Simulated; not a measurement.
**Two states of RbMnBr$_{3}$**

```
Mn Br Rb
1.0
     0.00000    5.34516    5.34516
     5.34516    0.00000    5.34516
     5.34516    5.34516    0.00000
Mn Br Rb
2 6 2
Direct
  0.00000 0.00000 0.00000
  0.50000 0.50000 0.50000
  0.75000 0.25000 0.25000
  0.25000 0.75000 0.75000
  0.25000 0.75000 0.25000
  0.75000 0.25000 0.75000
  0.25000 0.25000 0.75000
  0.75000 0.75000 0.25000
  0.25000 0.25000 0.25000
  0.75000 0.75000 0.75000
```

Level: r2SCAN; 500 eV; 4×4×4 Γ-centred mesh; gaussian occupations (width 0.02 eV); the program, fixed geometry.

State A: Mn1 up, Mn2 down (collinear spin). State B: Mn1 up, Mn2 up (collinear spin).

Q: Which state is lower, and how do they differ?

A: State A is lower by 12.3 meV an atom at zero smearing.

| state | free energy (meV/atom) | largest moment in a small sphere (μB) | net moment (μB/cell) | gap on mesh (eV) | pressure (GPa) | largest force (eV/Å) |
| --- | --- | --- | --- | --- | --- | --- |
| A | 0.0 | 4.45 | 0.00 | 3.33 | -0.2 | 0.00 |
| B | 12.3 | 4.53 | 10.00 | 1.61 | 0.1 | 0.00 |

Origin: a known structure type with other elements, at an estimated volume, so it need not be a known compound.

Time and hardware: of two timed runs behind this (inputs of 10 atoms), the shorter took 44 s of wall time and the longer 64 s, on 2 threads (processor not recorded). The program was a development build.
